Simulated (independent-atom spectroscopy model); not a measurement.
X-ray reflectivity of LiF / Si

Simulated: specular X-ray reflectivity by Parratt recursion with Névot-Croce roughness and Henke factors; no beam divergence or background; θ is the grazing angle of incidence, not 2θ. Photon energy 8047.8 eV; layers from the top.

```
layer  density (g/cm³)  thickness (nm)  roughness of its top (nm)
  LiF             2.26            1.73                       0.58
   Si             2.33       substrate                       0.35
```

```tsv
θ (°)	log₁₀ R
0.1	-0.01
0.15	-0.01
0.2	-0.03
0.25	-0.85
0.3	-1.43
0.35	-1.81
0.4	-2.12
0.45	-2.38
0.5	-2.62
0.55	-2.82
0.6	-3.02
0.65	-3.20
0.7	-3.37
0.75	-3.53
0.8	-3.69
0.85	-3.84
0.9	-3.98
0.95	-4.13
1	-4.26
1.05	-4.40
1.1	-4.53
1.15	-4.66
1.2	-4.78
1.25	-4.91
1.3	-5.02
1.35	-5.14
1.4	-5.25
1.45	-5.35
1.5	-5.45
1.55	-5.55
1.6	-5.64
1.65	-5.72
1.7	-5.80
1.75	-5.88
1.8	-5.96
1.85	-6.03
1.9	-6.10
1.95	-6.18
2	-6.25
2.05	-6.32
2.1	-6.39
2.15	-6.46
2.2	-6.53
2.25	-6.61
2.3	-6.68
2.35	-6.76
2.4	-6.84
2.45	-6.92
2.5	-7.01
2.55	-7.09
2.6	-7.18
2.65	-7.28
2.7	-7.37
2.75	-7.47
2.8	-7.57
2.85	-7.68
2.9	-7.79
2.95	-7.90
3	-8.02
3.05	-8.14
```

The reflectivity stays below one half from 0.25° on. Away from its ends the grid shows no minima deeper than 0.02 in log₁₀ R, and log₁₀ R is -8.1 at 3.05°.
